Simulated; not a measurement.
# Zn3CuS4: a first pass over candidate cells

These are results of DFT PBE, scalar-relativistic, plane waves, PAW, not measurements. The screen uses 420 eV, coarse Γ-centred meshes (up to 0.6 Å⁻¹ on the start cell), Gaussian smearing of 0.15 eV, tolerances of 0.08 eV/Å and 0.8 GPa and 16 steps at most, with the symmetry of each start kept. Magnetic atoms start with parallel moments. Energies are free energies per atom, good to about 0.1 eV/atom between metallic cells, end volumes are rough, and groups of ends are read at 0.1 Å.

The candidates are structure types from databases with the species swapped and random cells on Wyckoff sites, with guessed sizes. Not shown: 1 further candidate, unfinished, in doubt or set aside.

| # | made from | sites | V start (Å³/atom) |
| --- | --- | --- | --- |
| 1 | Na3PSe4 cell (I-43m) | Zn 6b; Cu 2a; S 8c | 18.7 |
| 2 | random sites (P-43m) | Zn 3c; Cu 1b; S 4e | 20.2 |
| 3 | AlGa3N4 cell (P-43m) | Zn 3c; Cu 1a; S 4e | 15.3 |
| 4 | random sites (Im-3m) | Zn 6b; Cu 2a; S 8c | 22.1 |
| 5 | random sites (F-43m) | Zn 4b, 4a, 4d; Cu 4c; S 16e | 21.6 |
| 6 | random sites (I4/mmm) | Zn 4c, 2a; Cu 2b; S 8i | 18.1 |
| 7 | random sites (P-6m2) | Zn 1d, 1c, 1a; Cu 1e; S 1f, 2g, 1b | 20.4 |
| 8 | Li3NbS4 cell (P-43m) | Zn 3d; Cu 1a; S 4e | 25.2 |
| 9 | random sites (I4/mmm) | Zn 4d, 2a; Cu 2b; S 8f | 21.0 |
| 10 | Mg3ZnO4 cell (P4/mmm) | Zn 2h, 1b; Cu 1a; S 2g, 1c, 1d | 15.3 |
| 11 | random sites (P4/mmm) | Zn 2g, 1d; Cu 1a; S 4m | 19.6 |
| 12 | random sites (R-3m) | Zn 9e; Cu 3b; S 9d, 3a | 23.2 |
| 13 | Al4Ni3Pt cell (P4/mmm) | Zn 2h, 1d; Cu 1c; S 2g, 2g | 17.6 |
| 14 | random sites (Pm-3m) | Zn 3c; Cu 1b; S 1a, 3d | 22.2 |
| 15 | random sites (P4mm) | Zn 1a, 2c; Cu 1b; S 1b, 1a, 2c | 20.9 |
| 16 | random sites (P6/mmm) | Zn 3g; Cu 1a; S 4h | 20.3 |
| 17 | random sites (P-62m) | Zn 3f; Cu 1a; S 2c, 2d | 20.8 |
| 18 | random sites (P6/mmm) | Zn 3f; Cu 1b; S 4h | 23.3 |
| 19 | Mg3MnO4 cell (Pm-3m) | Zn 3c; Cu 1a; S 3d, 1b | 15.4 |
| 20 | random sites (P4/mmm) | Zn 1d, 2h; Cu 1c; S 4m | 19.3 |

Q: Which candidates end lowest after the short relaxation, and how do the others rank?

A: The lowest end has space group P-43m (No. 215) and 19.4 Å³/atom; only candidate 3 reaches it. The lowest start before relaxing, candidate 19, ends 0.24 eV/atom higher, so unrelaxed energies would have misled.

```csv
#,E start (eV/atom),E end (eV/atom),end group,V end (Å³/atom),finished,same end as
3,0.32,0.00,P-43m,19.4,yes,-
8,0.27,0.15,P-43m,20.8,yes,-
2,1.05,0.15,P-43m,20.9,yes,8
19,0.25,0.24,Pm-3m,16.1,yes,-
10,0.32,0.30,P4/mmm,16.3,yes,-
14,0.83,0.56,Pm-3m,16.8,yes,-
1,0.76,0.58,I-43m,16.4,yes,-
9,1.54,0.72,I4/mmm,16.9,yes,-
18,1.17,0.74,P6/mmm,25.4,yes,-
16,2.76,0.74,P6/mmm,25.3,yes,18
13,0.89,0.82,P4/mmm,15.8,yes,-
4,1.18,0.85,Im-3m,15.6,yes,-
15,1.75,0.90,P4mm,18.0,stopped early,-
6,4.82,1.03,I4/mmm,25.6,yes,-
12,1.48,1.05,R-3m,15.5,yes,-
7,2.10,1.06,P-6m2,20.6,yes,-
17,2.17,1.12,P-62m,26.9,yes,-
11,17.05,1.19,P4/mmm,37.6,yes,-
20,6.01,1.28,P4/mmm,42.5,stopped early,-
5,2.01,1.30,F-43m,32.3,yes,-
```

Energies count from the lowest end; groups are read at 0.1 Å. Cells stopped early, at the step cap or the time limit, are upper bounds. Ends are matched loosely, so a merged end can be a slightly distorted copy, and ends listed apart can be strained forms of one structure.

No Hubbard U is applied to the 3d shell of Cu. The starting moments died out in most of the four lowest ends; another start or a finer mesh might hold them. The runs shown took about 26 CPU minutes on Intel(R) Xeon(R) Platinum 8375C CPU @ 2.90GHz (Ice Lake), a shared host. Some structure types and database cells were kept out of the candidates from the start, so a known form may be missing.
